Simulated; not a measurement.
Screening candidate structures of Mg3Zr2CuSi3

Computed with DFT PBE, scalar-relativistic, plane waves, PAW. The screen uses 420 eV, coarse Γ-centred meshes (up to 0.6 Å⁻¹ on the start cell), Gaussian smearing of 0.2 eV, tolerances of 0.08 eV/Å and 0.8 GPa and 16 steps at most, with the symmetry of each start kept. No spin polarisation. Energies are free energies per atom, good to about 0.1 eV/atom between metallic cells, end volumes are rough, and groups of ends are read at 0.1 Å.

The candidates are structure types from databases with the species swapped, elements ordered on the sites of database types, cells proposed by chemical analogy and random cells on Wyckoff sites, with guessed sizes.

```tsv
#	made from	sites	V start (Å³/atom)
1	Y3Al3NiGe2 cell (P-62m)	Mg 3f; Zr 2d; Si 3g; Cu 1a	16.6
2	proposed by analogy (P-62m)	Mg 3f; Zr 2c; Si 3g; Cu 1b	15.2
3	proposed by analogy (P6_3/mcm)	Mg 6g; Zr 4d; Si 6g; Cu 2b	15.2
4	random sites (P6/mmm)	Mg 1a, 2d; Zr 2c; Si 3g; Cu 1b	15.9
5	Tb3Mn3Ga2Si cell (P-62m)	Mg 3f; Zr 2c; Si 3g; Cu 1b	17.0
6	random sites (P6/mmm)	Mg 3g; Zr 2c; Si 2d, 1a; Cu 1b	19.6
7	random sites (P4/mmm)	Mg 2f, 1b; Zr 2h; Si 2e, 1c; Cu 1a	17.3
8	random sites (P-62m)	Mg 2c, 1b; Zr 2d; Si 3g; Cu 1a	19.3
9	random sites (R-3m)	Mg 9d; Zr 6c; Si 3b, 6c; Cu 3a	18.1
10	ordering on the Lu3Ga5Co type (P-62m)	Mg 3g; Zr 2d; Si 3f; Cu 1a	15.9
11	random sites (P-62m)	Mg 2c, 1b; Zr 2d; Si 3f; Cu 1a	19.2
12	random sites (P6/mmm)	Mg 3g; Zr 2c; Si 3f; Cu 1b	17.8
13	random sites (R-3m)	Mg 9e; Zr 6c; Si 9d; Cu 3b	17.6
14	random sites (P6/mmm)	Mg 3f; Zr 2d; Si 2e, 1b; Cu 1a	16.0
15	random sites (P-6)	Mg 3k; Zr 1b, 1c; Si 3j; Cu 1a	16.7
16	random sites (P-62m)	Mg 3f; Zr 2d; Si 1b, 2c; Cu 1a	15.7
17	random sites (Cmmm)	Mg 4k, 2b; Zr 4h; Si 4i, 2d; Cu 2c	16.6
18	random sites (P6/mmm)	Mg 3f; Zr 2e; Si 3g; Cu 1b	18.0
19	random sites (P-3m1)	Mg 3f; Zr 2d; Si 1a, 2d; Cu 1b	18.8
20	Er3Al3NiGe2 cell (P-62m)	Mg 3g; Zr 2c; Si 3f; Cu 1b	16.1
21	random sites (P6/mmm)	Mg 3f; Zr 2d; Si 2c, 1a; Cu 1b	15.7
22	random sites (R-3m)	Mg 9e; Zr 6c; Si 6c, 3b; Cu 3a	19.3
23	proposed by analogy (P-62m)	Mg 3g; Zr 2c; Si 3f; Cu 1b	15.2
24	random sites (P4/mmm)	Mg 2f, 1b; Zr 2h; Si 2h, 1d; Cu 1a	17.6
25	random sites (P6mm)	Mg 3c; Zr 2b; Si 1a, 2b; Cu 1a	19.5
26	random sites (P6/mmm)	Mg 3g; Zr 2e; Si 3f; Cu 1b	18.2
27	random sites (R3m)	Mg 9b; Zr 3a, 3a; Si 9b; Cu 3a	19.4
28	random sites (P-62m)	Mg 2d, 1a; Zr 2c; Si 3g; Cu 1b	18.2
```

Q: What does the screen give?

A: The lowest end has space group P6_3/mcm (No. 193) and 18.1 Å³/atom; only candidate 3 reaches it. The lowest start before relaxing, candidate 3, is that one.

```
 #  E start (eV/atom)  E end (eV/atom)  end group  V end (Å³/atom)       finished  same end as
 3               0.26             0.00   P6_3/mcm             18.1            yes            -
 2               0.63             0.11      P-62m             17.8            yes            -
10               0.52             0.11      P-62m             17.8            yes            2
 5               0.51             0.11      P-62m             17.8            yes            2
15               2.83             0.35      P-6m2             18.6            yes            -
23               0.67             0.36      P-62m             18.9            yes            -
20               0.49             0.36      P-62m             18.9            yes           23
 1               0.45             0.36      P-62m             18.8            yes           23
13               2.40             0.42       R-3m             20.9  stopped early            -
27               7.35             0.48        R3m             19.1  stopped early            -
 7               1.01             0.48     P4/mmm             22.7            yes            -
26               0.97             0.52     P6/mmm             20.6            yes            -
19               1.59             0.55      P-3m1             20.2            yes            -
25               2.69             0.59       P6mm             20.0            yes            -
14               2.54             0.85     P6/mmm             23.6            yes            -
18               1.18             0.87     P6/mmm             21.9            yes            -
16               2.61             0.93      P-62m             27.1            yes            -
12               4.24             1.11     P6/mmm             38.0            yes            -
 9               4.95             1.18       R-3m             34.5            yes            -
 6               2.51             1.21     P6/mmm             33.9            yes            -
21               4.03             1.23     P6/mmm             33.4            yes            -
 8               3.56             1.24      P-62m             33.0            yes            -
28               1.79             1.25      P-62m             25.4            yes            -
11               1.99             1.26      P-62m             25.4            yes           28
24               5.58             1.33     P4/mmm             31.4  stopped early            -
22               3.27             1.37       R-3m             33.6            yes            -
17               8.00             1.73       Cmmm             39.8            yes            -
 4               4.17             1.83     P6/mmm             32.9            yes            -
```

Energies count from the lowest end; groups are read at 0.1 Å. Cells stopped early, at the step cap or the time limit, are upper bounds. Ends are matched loosely, so a merged end can be a slightly distorted copy, and ends listed apart can be strained forms of one structure.

The runs shown took about 29 CPU minutes on AMD EPYC 7R43 64-Core Processor (Zen 3), a shared host. Some structure types and database cells were kept out of the candidates from the start, so a known form may be missing.
